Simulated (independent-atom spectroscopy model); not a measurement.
## Angle-resolved photoemission from 3.9 nm B₄C on SrTiO₃

Calculated: angle-resolved photoelectron peak ratio of a uniform film on a substrate, with effective attenuation lengths from TPP-2M inelastic mean free paths (nominal band gaps) corrected for elastic scattering by the single-scattering albedo, Dirac-Hartree-Slater cross sections, magic-angle geometry in the dipole approximation. Angles are from the surface normal. Film B₄C (2.29 g/cm³) on SrTiO₃ (5.12 g/cm³), photon energy 1486.7 eV, peaks B 1s (film) and O 1s (substrate).

Attenuation lengths: 2.96 nm for the film peak in the film, 2.29 nm for the substrate peak in the film and 1.58 nm in the substrate.

The ratio is R = R∞·[1 − exp(−d/(L_f cos θ))]/exp(−d/(L_s cos θ)), with L_f and L_s the first two lengths and R∞ = 0.6121 the ratio of the bulk signals, which holds the third.

```
emission angle (°)  film/substrate ratio
                 0                  2.47
                10                  2.55
                20                  2.83
                30                  3.43
                40                  4.65
                45                  5.77
                50                  7.57
                55                  10.8
```
